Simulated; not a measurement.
# Frozen normal mode in HfO$_{2}$

Level of theory: DFT LDA, scalar-relativistic, plane waves, PAW. Cutoff 420 eV, Γ-centred 6×6×8 k-points, Gaussian smearing of 0.05 eV. Spin–orbit coupling is left out, which can shift energies with elements as heavy as these. No spin polarisation. Energies are free energies at this smearing, counted from the undisturbed cell; pressure is positive in compression.

Reference structure (relaxed at this level; this rutile-type form isn't the usual structure):

```
CELL_PARAMETERS angstrom
4.78890 0.00000 0.00000
0.00000 4.78890 0.00000
0.00000 0.00000 3.18582
ATOMIC_POSITIONS crystal
Hf 0.00000 0.00000 0.00000
Hf 0.50000 0.50000 0.50000
O 0.19511 0.80489 0.50000
O 0.30489 0.30489 0.00000
O 0.69511 0.69511 0.00000
O 0.80489 0.19511 0.50000
```

A zone-centre mode of this cell is frozen in: each atom moves by x times its row below, so x is the largest displacement.
```
atom ux uy uz
 Hf1   0.040  -0.006  0.000
 Hf2   0.065   0.052  0.000
  O3   0.000   0.551  0.000
  O4  -0.590  -0.807  0.000
  O5  -0.590  -0.807  0.000
  O6   0.000   0.551  0.000
```

| x (Å) | ΔE (meV/cell) | force along the mode (eV/Å) |
| --- | --- | --- |
| -0.2000 | 757.8 | 8.11 |
| -0.1000 | 179.4 | 3.66 |
| 0.0000 | 0.0 | 0.00 |
| 0.0250 | 11.0 | -0.88 |
| 0.0500 | 44.2 | -1.78 |
| 0.0750 | 100.0 | -2.70 |
| 0.1250 | 283.2 | -4.66 |
| 0.1500 | 413.1 | -5.74 |
| 0.1750 | 570.6 | -6.88 |

By symmetry 0.2000 repeats -0.2000, -0.1500 repeats 0.1500, 0.1000 repeats -0.1000, -0.0500 repeats 0.0500 in energy, with the opposite slope along the path.

Time and hardware: 9 of the runs behind this (LDA single point; inputs of 6 atoms) took 5.8 to 23 s of wall time each (median 19 s), on 1 to 2 threads of Intel Xeon Platinum 8259CL (Skylake/Cascade Lake) or virtual AMD Turin (Zen 5). Launch command of the longest: `dft run input.yaml --threads 2 --pin off --max-ram 5120MiB --backend cpu --events-out ev --progress --plain --runs-dir out`. The hosts were shared with other jobs. The program was a development build.
